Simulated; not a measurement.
Given:

NiTe:
```yaml
crystal:
  lattice:
    - [3.30745, 0.00000, 0.00000]
    - [0.00000, 3.30745, 0.00000]
    - [0.00000, 0.00000, 3.30745]
  atoms:
    - { symbol: Ni, position: [0.00000, 0.00000, 0.00000] }
    - { symbol: Te, position: [0.50000, 0.50000, 0.50000] }
```

This is the PBE-relaxed structure.

**Question.** All from plane-wave PAW PBE, unless another level is named. Estimate the electronic character.

**Answer.** metallic (no gap).

**Question.** Predict the density of states at the Fermi level.

**Answer.** 0.60 states/eV per atom (mean over ±0.08 eV).

**Question.** What about the formation energy from the elements (no fitted shifts)?

**Answer.** 0.28 eV/atom.

**Question.** What about the gap with spin–orbit coupling?

**Answer.** none (metallic).

Space group Pm-3m (CsCl type). The start of the workflow was typed in or built on a structure type; neither database checked (COD, Materials Project) lists it. COD files the formula under space group No. 194, so this cell is another polymorph or a model. Whether it is the stable phase at ambient conditions was not checked. The PBE relaxation kept the symmetry of its start; its stability against distortions is not shown here. The workflow began spin-polarised and lost its moments. Its formation energy is positive at this level, so the cell may be metastable or incomplete. The references are the lowest solids computed at this level, not always the standard phases. Scalar-relativistic: spin–orbit coupling is off unless named, which matters more the heavier the elements.

Potentials: the later of the program's two PAW sets.
